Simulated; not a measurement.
**Is this GaS₅ stable against decomposition?**

These are results of DFT PBE, scalar-relativistic, plane waves, PAW, not measurements. Settings: cutoff 420 eV, Γ-centred meshes spaced at most about 0.3 Å⁻¹, and about 0.25 Å⁻¹ or finer for metals (2π included), Gaussian smearing. No spin polarisation.

The zero of energy is the elements' standard structures at the same level; no fitted shifts are applied.

Temperature and zero-point effects are left out. Weakly bound directions are ill-defined at this level, which has no dispersion term (GaS5 P-6m2). In GaS5 P-6m2 an odd number of electrons in the primitive cell allows no gap without spin; a larger cell or a magnetic state could open one. The reference form of S is held partly by dispersion forces, which this level lacks.

The competitors are the elements and 2 reference phases of this chemical system (from databases or known types: Ga2S3, GaS), relaxed at the same level; other known phases may be missing.

The candidate was reached from: MgIn5 type (P-6m2).

```yaml
crystal:
  lattice:
    - [3.33244, 0.00000, 0.00000]
    - [-1.66622, 2.88598, 0.00000]
    - [0.00000, 0.00000, 13.42192]
  atoms:
    - { symbol: Ga, position: [0.66667, 0.33333, 0.50000] }
    - { symbol: S, position: [0.00000, 0.00000, 0.61392] }
    - { symbol: S, position: [0.66667, 0.33333, 0.88181] }
    - { symbol: S, position: [0.00000, 0.00000, 0.00000] }
    - { symbol: S, position: [0.66667, 0.33333, 0.11819] }
    - { symbol: S, position: [0.00000, 0.00000, 0.38608] }
```

Question: Is it stable, and against what?

Answer: Not stable. Its formation energy is 0.422 eV/atom. The lowest competing mixture at this composition is this:

```csv
phase,space group,source,share of atoms,ΔE_f (eV/atom)
S,-,element,0.5833,-0.0011
Ga2S3,Cc (No. 9),COD,0.4167,-0.671
```

The lowest database cell of S (-0.0011) lies slightly below the reference, hence the non-zero entry.

The mixture lies at -0.280 eV/atom, and the candidate lies 0.70 eV/atom above it. The candidate matches no cell in the subsets of the Crystallography Open Database and the Materials Project at hand. A phase this far over the hull is unlikely to be made.
